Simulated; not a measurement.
## Ru: a form to analyse

A model phase of Ru is cubic.

Simulated powder pattern, Fe Kα, λ = 1.93735 Å (kinematic, ideal powder, no thermal factors, no anomalous dispersion; the 18 strongest lines at most, above 1 %, up to 2θ = 90°):

```csv
2θ (°),I/Imax (%)
45.39,100
66.13,66
83.86,23
```

What lattice and cell parameters give these lines?

With 1/d² = (h² + k² + l²)/a², the values of sin²θ stand in the ratios 1 : 2 : 3. These positions alone also fit a larger body-centred cubic cell, so the intensities must decide. With one atom per lattice point, a body-centred cell would make the second line weaker than the third. Here the second is the stronger, as in a primitive cell. Centring P, a = 2.511 Å, b = 2.511 Å, c = 2.511 Å, α = 90.00°, β = 90.00°, γ = 90.00°. Lines: 45.39° (100), 66.13° (110), 83.86° (111). The structure behind the pattern has space group Pm-3m (No. 221); the lines alone need not fix it.

Relaxed structure: PBE, not spin-polarised, no dispersion term. The cell is a decorated prototype, which may or may not be a known phase. Analysis: spglib and pymatgen, 0.01 Å.
